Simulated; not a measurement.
A starting guess for Si2Ru:

```xyz
6
Lattice="0.0000 3.9584 4.0941 2.2983 0.0000 4.0941 2.2983 3.9584 0.0000" Properties=species:S:1:pos:R:3 pbc="T T T"
Si     2.2983     5.2528     4.0941
Si     2.2983     2.6640     4.0941
Si     3.4474     4.6432     6.1411
Si     3.4474     7.2320     6.1411
Ru     0.0000     0.0000     0.0000
Ru     1.1491     1.9792     2.0470
```

Q: What pressure and largest force component does DFT-PBE with PAW potentials find here?

A: 15.9 GPa and 0.01 eV/Å.

Q: Cell and atoms are relaxed under the start's symmetry. What changes?

A: The volume grows by 6.7 % and the energy changes by -133 meV/atom; space group Fddd. Structure at the end of this first relaxation, on a coarse k-mesh:
```xyz
6
Lattice="0.0000 3.8564 4.6930 2.1952 0.0000 4.6930 2.1952 3.8564 0.0000" Properties=species:S:1:pos:R:3 pbc="T T T"
Si     2.1952     5.1453     4.6930
Si     2.1952     2.5674     4.6930
Si     3.2929     4.4956     7.0395
Si     3.2929     7.0735     7.0395
Ru     0.0000     0.0000     0.0000
Ru     1.0976     1.9282     2.3465
```

A made-up cell: these elements were put on the sites of a structure type; neither database checked (COD, Materials Project) lists it. Whether it is the stable phase at ambient conditions was not checked. The PBE relaxation kept the symmetry of its start; its stability against distortions is not shown here. No spin polarisation was allowed.

Potentials: the later of the program's two PAW sets.
